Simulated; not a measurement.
Q: Monolayer CdGaInO4 (InGaZnO4 single slab-type, P3m1 in the vacuum cell, 7 atoms) is relaxed with the unnamed program at the r²SCAN+D4 level (PAW). What in-plane lattice and thickness result?

A: a = 3.353 Å; 7.39 Å between the outermost nuclei.

Electronic character: metallic. Work function: 7.04 from the upper, 3.80 eV from the lower vacuum level. Step of the vacuum level across the layer: 3.24 eV. Bader charges: O -1.32 to -1.08, Ga +1.79, Cd +1.25, In +1.94 e.

The layer was typed in or built on a layer type; whether it exists free-standing was not checked. The r²SCAN+D4 relaxation kept the symmetry of its start; its stability against distortions is not shown here.

Potentials: the later of the program's two PAW sets.
